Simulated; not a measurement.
# How far is this LuH₂ from the hull?

All numbers below come from DFT PBE, scalar-relativistic, plane waves, PAW. All cells share a 420 eV cutoff and Γ-centred k meshes spaced at most about 0.3 Å⁻¹ (about 0.25 or finer for metals, 2π included). No spin polarisation.

Formation energies are uncorrected and refer to the elements' standard structures at the same level (H₂ as a molecule).

All energies are static (0 K, no zero-point motion). With hydrogen, zero-point motion can shift formation energies by some tens of meV/atom.

The competitors are the elements and 2 reference phases of this chemical system (from databases or known types: LuH2, LuH3), relaxed at the same level; other known phases may be missing.

The candidate was reached from: MoS2 type (P6_3/mmc).

```yaml
crystal:
  lattice:
    - [3.46270, 0.00000, 0.00000]
    - [-1.73135, 2.99879, 0.00000]
    - [0.00000, 0.00000, 6.19576]
  atoms:
    - { symbol: Lu, position: [0.33333, 0.66667, 0.25000] }
    - { symbol: Lu, position: [0.66667, 0.33333, 0.75000] }
    - { symbol: H, position: [0.33333, 0.66667, 0.59405] }
    - { symbol: H, position: [0.66667, 0.33333, 0.09405] }
    - { symbol: H, position: [0.33333, 0.66667, 0.90595] }
    - { symbol: H, position: [0.66667, 0.33333, 0.40595] }
```

Q: Where does it stand against these competitors?

A: Not the lowest form: another structure of the same formula lies lower. Its formation energy is -0.446 eV/atom. The lowest competing phase at this composition is this:

```
phase      space group  source  share of atoms  ΔE_f (eV/atom)
 LuH2  Fm-3m (No. 225)     COD          1.0000          -0.658
```

The candidate lies 0.21 eV/atom above this phase. The candidate matches no cell in the subsets of the Crystallography Open Database and the Materials Project at hand. The margin is far too high for a likely synthesis.
